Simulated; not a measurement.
BeO in space group P6_3mc (No. 186; Be on 2a, Be on 2b, O on 2a, O on 2b) at seven volumes, plane-wave PAW HSE06, shape and atoms relaxed at each. One row is withheld.

```tsv
V (Å³/atom)	P (GPa)	gap on the k-mesh (eV)
6.190	25.57	10.08
6.394	15.80	9.97
6.598	?	?
6.802	0.00	9.61
7.006	-6.38	9.28
7.210	-11.92	8.97
7.414	-16.75	8.67
```

Task: Fit the shown pressures and predict the withheld one.

Result: P = (3/2)B₀(x^(7/2) − x^(5/2))[1 + (3/4)(B′ − 4)(x − 1)] with x = (V₀/V)^(2/3). Least squares on the six rows gives V₀ = 6.802 Å³/atom, B₀ = 228 GPa, B′ = 3.69. At V = 6.598, x = 1.0205 and P = 7.34 GPa. The run itself gave 7.34 GPa.

Task: Do the same for the gap.

Result: A parabola in y = ln(V/V₀) gives E_g = 9.57 + (-8.2)y + (-29)y² eV; at y = -0.0305 that is 9.80 eV. The run gave 9.86 eV, so one smooth curve does not hold; the edges may move to other bands or points.

A made-up cell: these elements were put on the sites of a structure type. Its sites differ from those of the usual phase in this space group: another stacking or structure type. The cell was relaxed with HSE06 under the symmetry of its start; its stability against distortions is not shown here.

Potentials: the later of the program's two PAW sets.
